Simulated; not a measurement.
Mg₂Ge (anti-fluorite)

```yaml
crystal:
  lattice:
    - [0.00000, 3.21062, 3.21062]
    - [3.21062, 0.00000, 3.21062]
    - [3.21062, 3.21062, 0.00000]
  atoms:
    - { symbol: Ge, position: [0.00000, 0.00000, 0.00000] }
    - { symbol: Mg, position: [0.25000, 0.25000, 0.25000] }
    - { symbol: Mg, position: [0.75000, 0.75000, 0.75000] }
```

In each cell atom 3 (Mg, nearest neighbour Ge at 2.780 Å; its periodic images, 4.5 Å or more away, move with it) moves by s·(0.000, 0.000, 1.000) (along Cartesian z), the rest being held.

Computed with PBE (plane waves to 420 eV, PAW, scalar-relativistic). k mesh 7×7×7 (Γ-centred), Fermi-Dirac smearing 0.05 eV. E stands for the smeared free energy. As the smearing reaches across the gap at some points, energies and forces of such displacements shift with the k mesh and the smearing. Mg2Ge was relaxed with its symmetry unable to fall. ΔE is measured from the undisplaced structure. The last digit holds for this mesh only.

| s (Å) | ΔE (meV/cell) |
|---|---|
| -0.560 | 640.9 |
| -0.448 | 402.3 |
| -0.336 | 223.2 |
| -0.224 | 98.4 |
| -0.112 | 24.5 |
| 0.000 | 0.0 |
| 0.112 | 24.5 |
| 0.224 | 98.4 |
| 0.336 | 223.2 |
| 0.448 | 402.3 |
| 0.560 | 640.9 |

What force constant k = d²E/ds² at s = 0 does the table give?

3.9 eV/Å². It is the second difference of the nearest points, corrected with the next pair.

With k = 3.90 eV/Å² from the forces, is the well harmonic out to s = 0.560 Å?

½ks² = 611 meV/cell against the computed 641 meV/cell, so the well is close to harmonic there.

(A displaced cell: forces are minus the slopes of the energy, force constants its curvatures, and phonons follow from these.)
